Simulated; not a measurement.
Y$_{2}$CI$_{2}$:
Space group P-3m1 (No. 164); a = 3.8636 Å, b = 3.8636 Å, c = 10.5686 Å, α = 90.00°, β = 90.00°, γ = 120.00°

| atom | site | symmetry | x | y | z |
|---|---|---|---|---|---|
| Y | 2d | 3m. | 0.3333 | 0.6667 | 0.1238 |
| C | 1a | -3m. | 0.0000 | 0.0000 | 0.0000 |
| I | 2d | 3m. | 0.6667 | 0.3333 | 0.3277 |

Relaxed at zero pressure with r²SCAN+D4 in a plane-wave PAW code.

Task: The volume is lowered by 3 % and shape and atoms relax at that volume. What pressure results, and how do the axes share the change?

Result: 1.0 GPa; a -0.5 %, b -0.5 %, c -2.0 %; the energy rises by 2 meV/atom.

Task: The gap sampled on the k-mesh is 0.81 eV before. And after?

Result: 0.75 eV.

Task: Give the new structure.

Result: 
Space group P-3m1 (No. 164); a = 3.843 Å, b = 3.843 Å, c = 10.361 Å, α = 90.00°, β = 90.00°, γ = 120.00°

```csv
atom,site,symmetry,x,y,z
Y,2d,3m.,0.3333,0.6667,0.1261
C,1a,-3m.,0.0000,0.0000,0.0000
I,2d,3m.,0.6667,0.3333,0.3335
```

The phase is kept; no other phase was compared at this pressure.

The first step of the workflow began from a Materials Project structure, measured or hypothetical; the Crystallography Open Database copy checked does not list it. Whether it is the stable phase at ambient conditions was not checked. The cell was relaxed with r²SCAN+D4 under the symmetry of its start; whether a distortion lowers the energy is not shown. No spin polarisation was allowed. Scalar-relativistic: spin–orbit coupling is off unless named, which matters more the heavier the elements.

Potentials: the later of the program's two PAW sets.
